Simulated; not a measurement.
AlZnInO4 in space group R3m (No. 160; Pearson symbol hR7) at seven volumes, plane-wave PAW PBEsol, shape and atoms relaxed at each. One row is withheld.

| V (Å³/atom) | P (GPa) | gap on the k-mesh (eV) |
|---|---|---|
| 10.194 | 20.67 | 2.16 |
| 10.530 | 12.64 | 2.04 |
| 10.866 | 5.82 | 1.92 |
| 11.202 | 0.01 | 1.80 |
| 11.538 | ? | ? |
| 11.874 | -9.12 | 1.59 |
| 12.210 | -12.68 | 1.49 |

Fit the shown pressures and predict the withheld one.

P = (3/2)B₀(x^(7/2) − x^(5/2))[1 + (3/4)(B′ − 4)(x − 1)] with x = (V₀/V)^(2/3). Least squares on the six rows gives V₀ = 11.203 Å³/atom, B₀ = 178 GPa, B′ = 4.39. At V = 11.538, x = 0.9805 and P = -4.92 GPa. The run itself gave -4.93 GPa.

Do the same for the gap.

A parabola in y = ln(V/V₀) gives E_g = 1.80 + (-3.7)y + (1)y² eV; at y = 0.0295 that is 1.69 eV. The run gave 1.69 eV.

The cell is a constructed one: a structure type filled with these elements; neither database checked (COD, Materials Project) lists it. Whether it is the stable phase at ambient conditions was not checked. The cell was relaxed with PBEsol under the symmetry of its start; of distortions, only those at the zone centre were tested. Scalar-relativistic: spin–orbit coupling is off unless named, which matters more the heavier the elements.

Potentials: the earlier of the program's two PAW sets. The files were generated under PBE; for other functionals the program regenerates the frozen cores, and for LDA and PBEsol the local potential too.
